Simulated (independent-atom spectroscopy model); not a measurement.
**Simulated characterisation of SmBO₃**

Density 5.902 g/cm³ (from a DFT-relaxed cell); formula mass 209 g/mol; mass fractions Sm 71.9 %, B 5.2 %, O 22.9 %.

**Photoelectron survey.** Peak areas are calculated for a homogeneous solid (computed cross sections, dipole angular factors, TPP-2M paths, tabulated binding energies of the elements, no chemical shifts). The TPP-2M gap parameter is set to 0, which shortens the paths if the solid is an insulator. Listed are full shells bound by more than 14 eV, with kinetic energy above 150 eV and area above 1 % of the strongest (a doublet is listed only if both partners pass the cuts on binding and kinetic energy, and then whole if its stronger partner passes 1 %); Auger lines and the 2s levels of N, O and F are left out, and shallow levels are bands in real solids.

Conditions: photon energy 1253.6 eV, 54.7° between source and analyser.

```csv
binding energy (eV),assignment,relative intensity
21.3,Sm 5p,8.1
37.4,Sm 5s,2.8
129.0,Sm 4d,100.0
188.0,B 1s,5.8
247.4,Sm 4p3/2,33.0
265.6,Sm 4p1/2,14.7
347.2,Sm 4s,12.1
532.0,O 1s,75.5
```

**Electron mean free paths.** Calculated: TPP-2M for λ, Dirac partial waves of free atoms for elastic scattering, and the effective attenuation length L = λ(1 − 0.738 ω), ω being the single-scattering albedo. The TPP-2M gap parameter is set to 0, which shortens the paths if the solid is an insulator. Both formulas are extrapolated above 2 keV.

TPP-2M valence count per formula unit: 30; free-electron plasmon energy 26.5 eV.

```
energy (eV)  inelastic λ (nm)  elastic (nm)  transport (nm)  albedo  attenuation length (nm)
        635              1.32         0.799            4.08   0.244                     1.08
        700              1.41         0.846            4.49   0.239                     1.16
       1000              1.84          1.05            6.70   0.215                     1.55
       1200              2.11          1.18            8.37   0.201                     1.80
       2110              3.28          1.70            17.1   0.161                     2.89
       5000              6.63          3.02            56.7   0.105                     6.11
       8000              9.82          4.16             114   0.079                     9.24
      10000              11.9          4.84             158   0.070                     11.3
```

**X-ray fluorescence.** Calculated with the Sherman equation for a thick sample under monochromatic light: primary fluorescence only, ideal detector. Only a fixed set of main lines is modelled (Kα, Kβ; from Sc Lℓ, Lη, Lα, Lβ1-4,6,15, Lγ1-3; from Gd Mα and Mβ, which are rough), and Siegbahn partners within 80 eV are merged at their weighted mean. Lines under 1 keV or 0.3 % are left out.

Conditions: 20.216 keV photons, incidence 30°, take-off 60° from the surface.

```
energy (keV)  assignment  relative intensity  depth (μm)
       4.993       Sm Lℓ                 3.2         4.8
       5.589       Sm Lη                 1.6         6.1
       5.633    Sm Lα1,2               100.0         6.2
       6.196      Sm Lβ4                14.9         7.5
       6.206      Sm Lβ1                73.9         7.5
       6.317      Sm Lβ3                22.5         7.8
       6.370      Sm Lβ6                 1.2         7.9
       6.587   Sm Lβ2,15                22.6         8.4
       7.183      Sm Lγ1                 7.8         4.6
       7.482    Sm Lγ2,3                 4.6         3.9
```

The depth is the 1/e sampling depth of each line in this geometry.
